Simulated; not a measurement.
## Er$_{2}$Si$_{3}$: zone-centre modes

Computed with DFT PBE, scalar-relativistic, plane waves, PAW, and for the lanthanide a 4f-in-core norm-conserving potential. Plane waves to 770 eV; Γ-centred k mesh 12×12×12; Gaussian smearing of 0.10 eV. No spin polarisation. Phonons by linear response, acoustic sum rule imposed.

The cell, relaxed at this level:
```yaml
crystal:
  lattice:
    - [2.13562, 1.23300, 6.36155]
    - [-2.13562, 1.23300, 6.36155]
    - [0.00000, -2.46600, 6.36155]
  atoms:
    - { symbol: Er, position: [0.59418, 0.59418, 0.59418] }
    - { symbol: Er, position: [0.40582, 0.40582, 0.40582] }
    - { symbol: Si, position: [0.83637, 0.83637, 0.83637] }
    - { symbol: Si, position: [0.16363, 0.16363, 0.16363] }
    - { symbol: Si, position: [0.00000, 0.00000, 0.00000] }
```

The cell was found from a structure generator's guess, not taken from experiment. In a metal, frequencies depend on the k mesh and the smearing, soft modes most.

**Question.** Is this structure stable against zone-centre distortions?

**Answer.** Yes, at Γ: no optical mode is imaginary. Strains and other wave vectors aren't tested by this run.

**Question.** List the optical modes at Γ (i marks imaginary ones).

**Answer.**
```tsv
frequency (cm⁻¹)	degeneracy
109	2
138	1
174	1
175	2
204	1
228	1
309	2
315	2
```

The lanthanide is trivalent by construction, without f bands, f moments or other valences.

The PBE phonon run behind this took 27 min of wall time on 3 threads of Arm Neoverse V2, with a peak memory of 7.3 GiB. Command: `dft run input.yaml --threads 3 --pin off --max-ram 8448MiB --backend cpu --events-out ev --progress --plain --runs-dir out`. The host was shared with other jobs. The program was a development build.
